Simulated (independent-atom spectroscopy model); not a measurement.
## X-ray reflectivity of PbS / Si

Simulated: specular X-ray reflectivity by Parratt recursion with Névot-Croce roughness and Henke factors; no beam divergence or background; θ is the grazing angle of incidence, not 2θ. Photon energy 6930.3 eV; layers from the top.

| layer | density (g/cm³) | thickness (nm) | roughness of its top (nm) |
| --- | --- | --- | --- |
| PbS | 7.26 | 52.1 | 0.31 |
| Si | 2.33 | substrate | 0.68 |

(θ (°), log₁₀ R): (0.070, -0.02), (0.090, -0.02), (0.110, -0.03), (0.130, -0.04), (0.150, -0.04), (0.170, -0.05), (0.190, -0.06), (0.210, -0.07), (0.230, -0.08), (0.250, -0.09), (0.270, -0.10), (0.290, -0.11), (0.310, -0.13), (0.330, -0.15), (0.350, -0.18), (0.370, -0.23), (0.390, -0.32), (0.410, -0.47), (0.430, -0.66), (0.450, -0.86), (0.470, -0.95), (0.490, -1.15), (0.510, -1.27), (0.530, -1.27), (0.550, -1.46), (0.570, -1.63), (0.590, -1.54), (0.610, -1.62), (0.630, -1.89), (0.650, -1.91), (0.670, -1.79), (0.690, -1.90), (0.710, -2.19), (0.730, -2.17), (0.750, -2.02), (0.770, -2.11), (0.790, -2.41), (0.810, -2.45), (0.830, -2.25), (0.850, -2.27), (0.870, -2.54), (0.890, -2.72), (0.910, -2.51), (0.930, -2.43), (0.950, -2.60), (0.970, -2.91), (0.990, -2.81), (1.010, -2.62), (1.030, -2.67), (1.050, -2.95), (1.070, -3.10), (1.090, -2.87), (1.110, -2.78), (1.130, -2.94), (1.150, -3.24), (1.170, -3.18), (1.190, -2.97), (1.210, -2.97), (1.230, -3.21), (1.250, -3.43)

The reflectivity stays below one half from 0.39° on. Away from its ends the grid shows 8 minima deeper than 0.02 in log₁₀ R, and log₁₀ R is -3.4 at 1.25°.
